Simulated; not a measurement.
```yaml
crystal:
  lattice:
    - [0.0, 3.5441084584, 3.5441084584]
    - [3.5441084584, 0.0, 3.5441084584]
    - [3.5441084584, 3.5441084584, 0.0]
  atoms:
    - { symbol: Pa, position: [0.75, 0.75, 0.75], spin: 2.0 }
    - { symbol: Pa, position: [0.5, 0.5, 0.5], spin: 2.0 }
    - { symbol: Zn, position: [0.0, 0.0, 0.0] }
    - { symbol: Zn, position: [0.25, 0.25, 0.25] }
basis:
  ecutwfc: 420
  ecutrho_ratio: 4
kpoints:
  mp_grid: { grid: [8, 8, 8] }
hamiltonian:
  xc: pbesol
scf:
  occupations: { method: gaussian, width: 0.05 }
output:
  forces: true
  stress: true
  eigenvalues: true
  populations: true
magnetization:
  spin_polarized: true
```

Task: What does this input ask for?

Result: It asks for a single-point calculation of PaZn with PBEsol (scalar-relativistic), a cutoff of 420 eV (density cutoff 4 times that), a Γ-centred 8×8×8 mesh and Gaussian smearing of 0.05 eV, with collinear spin, starting moments 2.00, 2.00, 0.00, 0.00 μB on the atoms in order. Forces, stress and eigenvalues are wanted, and also Löwdin populations.

Task: How large is the problem?

Result: 50 valence electrons, 1807 plane waves at Γ, 48 symmetry operations and 29 irreducible k-points; it took 17 SCF iterations in all.

The cell came from substitution into a structure type; no database entry of this phase was matched, which doesn't show that none exists.

The PBEsol single point behind this (4 atoms in its input) took 15 s on 4 threads (processor not recorded). The program was a development build.
